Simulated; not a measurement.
MoS2:
```
CELL_PARAMETERS angstrom
      3.17714     0.00000     0.00000
     -1.58857     2.75148     0.00000
      0.00000     0.00000    12.58084
ATOMIC_POSITIONS crystal
  Mo 0.00000 0.00000 0.25000
  Mo 0.00000 0.00000 0.75000
  S  0.33333 0.66667 0.37335
  S  0.66667 0.33333 0.62665
  S  0.66667 0.33333 0.87335
  S  0.33333 0.66667 0.12665
```

Relaxed with r²SCAN+D4.

**Question.** Give charges and volumes of the independent atoms from Bader basins, with the unnamed program at the r²SCAN+D4 level (PAW).

**Answer.** 

| atom | Bader charge (e) | Bader volume (Å³) |
|---|---|---|
| Mo1 | +1.32 | 12.4 |
| S3 | -0.66 | 21.3 |

Space group P6_3/mmc. The first step of the workflow began from a Materials Project structure, measured or hypothetical. Its sites differ from those of the usual phase in this space group: another stacking or structure type. The r²SCAN+D4 relaxation kept the symmetry of its start; phonons on a q-mesh show no instability. No spin polarisation was allowed.

Potentials: the earlier of the program's two PAW sets. The files were generated under PBE; for other functionals the program regenerates the frozen cores, and for LDA and PBEsol the local potential too.
